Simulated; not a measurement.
ZnCdO2, ordered on the zincblende lattice (P-4m2) with 4 atoms a cell, relaxed with r2SCAN: 4 runs, each a construction of maximally localised Wannier functions. It is tetragonal, P-4m2 (No. 115); conventional cell a = 3.366 Å, c = 4.894 Å, 13.86 Å³ an atom. Zn is surrounded by 4 O at 1.98 Å; O is surrounded by 2 Zn at 1.98 Å and 2 Cd at 2.19 Å; Cd is surrounded by 4 O at 2.19 Å. No spin polarisation. The prototype was imposed, so other structures may be more stable.

```
CELL_PARAMETERS angstrom
3.36597 0.00000 0.00000
0.00000 3.36597 0.00000
0.00000 0.00000 4.89350
ATOMIC_POSITIONS crystal
Zn 0.00000 0.00000 0.00000
O 0.00000 0.50000 0.21484
Cd 0.50000 0.50000 0.50000
O 0.50000 0.00000 0.78516
```

Windows count from the top of the filled bands, or the Fermi level where a functional gives no gap; a dash means that no such window was set (without an outer window there is no disentanglement).

| functional | SCF mesh | trial orbitals | functions | mesh | window (eV) | frozen (eV) | Ω total (Å²) | Ω invariant (Å²) | largest spread (Å²) | least projectability | interpolation miss of the model's filled bands (eV, to the nearest computed level) |
| --- | --- | --- | --- | --- | --- | --- | --- | --- | --- | --- | --- |
| PBE | 6×6×4 | Cd d, Zn d, O p | 16 | 6×6×4 | – | – | 11.57 | 11.17 | 1.16 | 0.69 | 0.183 |
| r2SCAN | 6×6×4 | Cd d, Zn d, O p | 16 | 6×6×4 | – | – | 11.18 | 10.84 | 1.12 | 0.74 | 0.125 |
| HSE06 | 6×6×4 | O s, O p | 8 | 6×6×4 | – | – | 12.54 | 12.02 | 1.64 | 0.62 | – |
| HSE06 | 6×6×4 | Cd d, Zn d | 10 | 6×6×4 | – | – | 10.72 | 10.20 | 1.25 | 0.70 | – |

A dash in the last column means that the miss wasn't evaluated.

The runs are scalar-relativistic, without spin-orbit coupling.

Time and hardware: 4 timed runs behind this (inputs of 4 atoms) needed 5 s to 3.4 min of wall time each, on 4 threads of Arm Neoverse V1. Launch command: `dft run input.yaml --threads 4 --pin off --max-ram 3686MiB --backend cpu --events-out ev --progress --plain --runs-dir out`. The hosts were shared, so the times are rough. The program was a development build.
